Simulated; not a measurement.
PbS in space group Cmcm (No. 63; Pb on 4c, S on 4c), PBE in a plane-wave PAW code. The conduction-band minimum lies on the Y–C0 line, 22 % of the way from Y, with 2 equivalent valleys. Second derivatives d²E/dk² of the lowest band at one valley (eV·Å²), along Cartesian directions:

| direction | d²E/dk² |
|---|---|
| [100] | 2.499 |
| [010] | 73.41 |
| [001] | 5.350 |
| [110] | 37.99 |
| [101] | 3.925 |
| [011] | 39.41 |

Q: Find the principal effective masses, the density-of-states mass and the conductivity mass.

A: Off-diagonal terms follow from H_xy = H[110] − (H_xx + H_yy)/2, and m*/mₑ = 7.620 eV·Å² over each eigenvalue: 0.10, 1.4, 3.0. One valley's DOS mass (m₁m₂m₃)^(1/3) = 0.77, conductivity mass 3/(Σ 1/mᵢ) = 0.28 mₑ.

Q: What effective density of states Nc follows at 300 K for parabolic valleys?

A: Nc = 2.509e19 × 2 × (0.77)^(3/2) ≈ 3.4e19 cm⁻³.

The first step of the workflow began from a Materials Project structure, measured or hypothetical; the Crystallography Open Database copy checked does not list it. It is not the phase usual at ambient conditions (space group No. 225). The PBE relaxation kept the symmetry of its start; whether a distortion lowers the energy is not shown. A crystal of weakly bound layers computed without a dispersion correction: the cell and the soft elastic constants depend strongly on that. Spin–orbit coupling is left out wherever it is not named.

Potentials: the later of the program's two PAW sets.

Edges and masses are those of Kohn–Sham bands, whose gap is no quasiparticle gap.
